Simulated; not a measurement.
Relaxed-ion elastic tensor of Yb (hcp (Mg type), space group No. 194) in GPa (Voigt order), plane-wave PAW LDA; density 9.79 g/cm³, 29.36 Å³ per atom.

```
      1     2     3     4     5    6
-  ----  ----  ----  ----  ----  ---
1  42.9  28.6   4.1   0.0   0.0  0.0
2  28.6  42.9   4.1   0.0   0.0  0.0
3   4.1   4.1  65.3   0.0   0.0  0.0
4   0.0   0.0   0.0  14.6   0.0  0.0
5   0.0   0.0   0.0   0.0  14.6  0.0
6   0.0   0.0   0.0   0.0   0.0  7.2
```

**Question.** Is the crystal mechanically stable?

**Answer.** Yes: the smallest eigenvalue of C is 7.2 GPa.

**Question.** Work out the Voigt, Reuss and Hill averages.

**Answer.** K_V = 25.0, K_R = 25.0, K_H = 25.0; G_V = 14.9, G_R = 11.2, G_H = 13.0 GPa.

**Question.** Give Young's modulus, Poisson's ratio, Pugh's ratio and the universal anisotropy index.

**Answer.** E = 9KG/(3K + G) = 33.3 GPa; ν = 0.28; K/G = 1.92 (ductile by the Pugh limit of 1.75); A_U = 5G_V/G_R + K_V/K_R − 6 = 1.68.

**Question.** Estimate the sound speeds and the Debye temperature.

**Answer.** v_l = √((K + 4G/3)/ρ) = 2080 m/s, v_t = √(G/ρ) = 1150 m/s, mean 1290 m/s; Θ = (h/k)(3n/4πV)^(1/3) v_m = 124 K.

**Question.** How much does each axis shrink under pressure?

**Answer.** Linear compressibilities β_i = Σ_j S_ij (j = 1 to 3): x 13, y 13, z 14 per TPa.

Space group P6_3/mmc (hcp (Mg type)). The workflow started from an entry of the Crystallography Open Database (COD), which files this formula under 2 space groups. It is not the phase usual at ambient conditions (space group No. 225). The LDA relaxation kept the symmetry of its start; its stability against distortions is not shown here. The workflow began spin-polarised and lost its moments. The volume moved by -29 % from the start of the relaxation. The filed cell is that of ordinary divalent hcp Yb, so the collapse is a failure of this level, and the density, elastic constants and sound speeds above are not those of the real metal. The 4f shell is in the valence. No Hubbard U is applied. As this level gives no gap, shear constants depend on the k-mesh and smearing (Fermi–Dirac, 0.1 eV here). Scalar-relativistic: spin–orbit coupling is off unless named, which matters more the heavier the elements.

Potentials: the later of the program's two PAW sets.
